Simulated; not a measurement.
NiO:
```
CELL_PARAMETERS angstrom
      1.48545     0.85762     4.81954
     -1.48545     0.85762     4.81954
      0.00000    -1.71525     4.81954
ATOMIC_POSITIONS crystal
  Ni 0.00000 0.00000 0.00000
  O  0.25000 0.25000 0.25000
  Ni 0.50000 0.50000 0.50000
  O  0.75000 0.75000 0.75000
```
Starting moments (μB, in the order of the atoms Ni O Ni O): 1.3 0.0 -1.3 0.0.

Relaxed with PBE. Special points in fractions of this cell's reciprocal vectors: Γ (0.000, 0.000, 0.000); T (0.500, 0.500, 0.500); H2 (0.812, 0.188, 0.500); H0 (0.500, -0.188, 0.188); L (0.500, 0.000, 0.000); S0 (0.344, -0.344, 0.000); S2 (0.656, 0.000, 0.344); F (0.500, 0.000, 0.500).

### Question
List the band energies nearest the valence-band maximum at these points for PBE (plane waves, PAW).

### Answer
In eV from the valence-band maximum; about four levels below and three above (degenerate sets whole), none deeper than 8.9 eV; points with the same levels are listed once.

```csv
k,below,above
Γ ↑,-1.49 -1.49 -0.56 -0.56 -0.28,2.08 2.08 2.10
T ↑,-0.76 -0.76 -0.62 -0.09 -0.09,1.56 1.56 4.77
H2 ↑,-0.54 -0.40 -0.23 -0.14,1.58 1.66 8.96
L ↑,-0.50 -0.32 -0.25 -0.10,1.54 1.56 7.98
S0 ↑,-0.57 -0.42 -0.23 -0.15,1.60 1.66 9.08
F ↑,-0.79 -0.38 -0.23 -0.11,2.13 2.19 6.15
```

Space group R-3m (nearly rock salt). The cell lies within 0.08 Å of space group Fm-3m (rock salt), so the lower symmetry may be a remainder of the relaxation or due to the spin order. The cell was relaxed with PBE under the symmetry of its start, as lowered by the spin order. Magnetic state: antiferromagnetic, chosen from 4 collinear starts compared on coarse meshes (ties went to the first, and starts can fall back to one state), not a proven ground state. Textbook magnetic order: antiferromagnetic. No Hubbard U is applied. Point labels and valley counts follow the cell and symmetry of the run, lower than the named group.

Potentials: the later of the program's two PAW sets.
